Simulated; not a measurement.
A starting guess for C:

```
CELL_PARAMETERS angstrom
      0.00000     1.78500     1.78500
      1.78500     0.00000     1.78500
      1.78500     1.78500     0.00000
ATOMIC_POSITIONS crystal
  C  0.50000 0.50000 0.50000
  C  0.75000 0.75000 0.75000
```

Question: What pressure does r²SCAN in a plane-wave PAW code find here?

Answer: -3.6 GPa.

Question: Cell and atoms are relaxed under the start's symmetry. What changes?

Answer: The volume shrinks by 0.8 % and the energy changes by -1 meV/atom; space group Fd-3m. Structure at the end of this first relaxation, on an 11×11×11 k-mesh:
```
CELL_PARAMETERS angstrom
      0.00000     1.78013     1.78013
      1.78013     0.00000     1.78013
      1.78013     1.78013     0.00000
ATOMIC_POSITIONS crystal
  C  0.50000 0.50000 0.50000
  C  0.75000 0.75000 0.75000
```

The cell was relaxed with r²SCAN under the symmetry of its start.

Potentials: the later of the program's two PAW sets.
